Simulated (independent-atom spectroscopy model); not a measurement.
Calculated for a thin film: kinematic factor at the mean atomic weight, Rutherford cross section in the laboratory frame with L'Ecuyer screening, area = atoms × cross section. Energy loss, isotope splitting and nuclear resonances are left out, resolution is ideal, and atoms about as light as the ion give no peak. Conditions: 2 MeV ⁴He ions, scattering angle 165°.

**Question.** Which composition gives this spectrum?

| energy (keV) | relative intensity |
| --- | --- |
| 732 | 4.5 |
| 1281 | 7.4 |
| 1638 | 30.2 |
| 1801 | 100.0 |

In this model the signal per atom, relative to the largest, is 0.0149 for the peak at 732, 0.0742 for the peak at 1281, 0.302 for the peak at 1638, 1.00 for the peak at 1801.

A. Sm₂Se₂Cl₂O
B. Sm₂SeCl₂O₆
C. Sm₂SeCl₂O₄
D. SmSeClO₃

**Answer.** D. Assignments: 732 O, 1281 Cl, 1638 Se, 1801 Sm. Intensity over signal per atom gives O 4.5/0.0149 ≈ 300, Cl 7.4/0.0742 ≈ 100, Se 30.2/0.302 ≈ 100, Sm 100.0/1.00 ≈ 100, in the ratio 3 : 1 : 1 : 1.
